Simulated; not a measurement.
MnP4Si2 as a free-standing sheet: computed properties

MnP$_{4}$Si$_{2}$:
```xyz
7
Lattice="3.5175 0.0000 0.0000 -1.7588 3.0463 0.0000 0.0000 0.0000 44.0000" Properties=species:S:1:pos:R:3 pbc="T T F"
P      0.0000     2.0309    17.5461
Si     1.7588     1.0154    18.5535
P      1.7588     1.0154    20.7994
Mn     0.0000     0.0000    22.0000
P      0.0000     2.0309    23.2006
Si     0.0000     2.0309    25.4465
P      1.7588     1.0154    26.4539
```
The run is spin-polarised; directions of the spins, atom by atom: 0 0 0 ↑ 0 0 0.
The layer is periodic in x and y and isolated along z.

Method: PBE in a plane-wave PAW code. Lattice and atoms are relaxed at this level; other levels are named.

### Structure

| Quantity | Value |
|---|---|
| In-plane lattice | a = 3.518 Å |
| Distance between the outermost nuclei | 8.91 Å |

### Electronic structure

| Property | Value |
|---|---|
| Electronic character | metallic |
| Work function | 5.07 eV |

### Magnetism

| Property | Value |
|---|---|
| Magnetic order | ferromagnetic |
| Net moment | 0.34 μB per atom |

Space group P-3m1 (MA2Z4 (octahedral core, outer Z over the far inner Z)-type). The layer was typed in or built on a layer type; whether it exists free-standing was not checked. The PBE relaxation kept the symmetry of its start; its stability against distortions is not shown here. Magnetic state: ferromagnetic, chosen from 3 collinear starts compared on coarse meshes (ties went to the first, and starts can fall back to one state), not a proven ground state.

Potentials: the later of the program's two PAW sets.
